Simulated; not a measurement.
**Question.** ZnSe (rock salt, Fm-3m) is relaxed with plane-wave PAW PBE. What lattice parameters of the conventional cell result?

**Answer.** a = 5.368 Å.

**Question.** Is it a metal or does it have a gap at this level?

**Answer.** No gap at this level.

This is a known high-pressure phase of the composition, computed here at zero pressure and temperature. Symmetry was held in the PBE relaxation; its stability against distortions is not shown here. Spin–orbit coupling is left out wherever it is not named.

Potentials: the later of the program's two PAW sets.
